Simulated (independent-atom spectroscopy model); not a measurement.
Simulated: angle-resolved photoelectron peak ratio of a uniform film on a substrate, with effective attenuation lengths from TPP-2M inelastic mean free paths (nominal band gaps) corrected for elastic scattering by the single-scattering albedo, Dirac-Hartree-Slater cross sections, magic-angle geometry in the dipole approximation. Angles are from the surface normal. Film Sn (6.71 g/cm³) on MgO (3.58 g/cm³), photon energy 1253.6 eV, peaks Sn 3d5/2 (film) and O 1s (substrate).

Attenuation lengths: 1.48 nm for the film peak in the film, 1.41 nm for the substrate peak in the film and 1.59 nm in the substrate.

Problem. The model is R = R∞·[1 − exp(−d/(L_f cos θ))]/exp(−d/(L_s cos θ)), with L_f and L_s the lengths of the film and substrate peaks in the film, and R∞ = 2.984 the ratio of the two bulk signals. How thick is the film?

```
emission angle (°)  film/substrate ratio
                 0                  6.82
                10                  7.00
                20                  7.61
                30                  8.84
                40                  11.2
                45                  13.2
                50                  16.3
                55                  21.2
```

Solution. d = 1.7 nm. At normal emission 1 − exp(−d/L_f) = 0.683 and exp(−d/L_s) = 0.299, which gives R ≈ 6.82.
